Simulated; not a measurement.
Raman lines of transverse zone-centre modes from DFT-LDA with PAW potentials:

ω (cm⁻¹): 174 (vw), 228 (w), 327 (m), 395 (vs), 460 (vw)

Q: Which of these materials gives this?
A) BeSe, zinc blende
B) ZnS, wurtzite
C) VCu3S4, P-43m (V on 1a, Cu on 3d, S on 4e)
D) CuI, zinc blende

A: C, VCu3S4, P-43m (V on 1a, Cu on 3d, S on 4e)

The first step of the workflow began from a Materials Project structure, measured or hypothetical; the Crystallography Open Database files this formula in space group No. 215, but the cells were not matched. Its standing as an ambient phase is unchecked. The cell was relaxed with LDA under the symmetry of its start; phonons on a q-mesh show no instability. No spin polarisation was allowed.

Potentials: the later of the program's two PAW sets.
